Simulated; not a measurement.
TaS₂:
```yaml
crystal:
  lattice:
    - [3.37010, 0.00000, 0.00000]
    - [-1.68505, 2.91860, 0.00000]
    - [0.00000, 0.00000, 6.01278]
  atoms:
    - { symbol: Ta, position: [0.00000, 0.00000, 0.00000] }
    - { symbol: S, position: [0.33333, 0.66667, 0.25226] }
    - { symbol: S, position: [0.66667, 0.33333, 0.74774] }
```

Relaxed with r²SCAN+D4.

### Question
Map the valence electron density (e/Å³), cut off at 1 on the plane through (0.000, 0.000, 0.000) spanned by u = [0, 0, 1] and v = [1, -1, 0] in lattice vectors, from DFT-r²SCAN+D4 with PAW potentials.

### Answer
x is the fraction of u, y of v (the angle between them is 90°; rows are the nearest grid lines); atoms in the plane: Ta at (0.00, 0.00), S at (0.25, 0.33), S at (0.75, 0.67).
```
|9999952100000000000000012599999|
|9999942110000000000000112499999|
|9999521110000000000011223469999|
|9995321110000000000122344456999|
|5432211110000000001235666654455|
|2211111100000000012468999865332|
|1110000000000000125999789996421|
|1110000000000000136997226997421|
|1100000000000000136996006997421|
|1110000000000000136999559996421|
|1111112111100000013579999864321|
|1122233333211000011345666543221|
|1223456665431100001123333322211|
|1234689999753100000011112111111|
|1246999559996310000000000000111|
|1247996006996310000000000000011|
|1247996227996310000000000000111|
|1246999879995210000000000000111|
|2335689998642100000000011111122|
|5544566665321000000000111122345|
|9996544432210000000000111235999|
|9999643221100000000000111259999|
|9999942110000000000000112499999|
|9999952100000000000000012599999|
```
Scale: ten equal steps from 0.013 (start of '0') to 1.00 (end of '9'), in the order '0123456789'; x runs from 0.000 to 1.00, y from 0.000 (bottom) to 1.00 (top).

The density is the valence pseudo-density with augmentation charge, so density and ELF within about 1 Å of a nucleus are not all-electron values.

Space group P-3m1 (CdI2 type). The r²SCAN+D4 relaxation kept the symmetry of its start; of distortions, only those at the zone centre were tested. No spin polarisation was allowed. Scalar-relativistic: spin–orbit coupling is off unless named, which matters more the heavier the elements.

Potentials: the later of the program's two PAW sets.
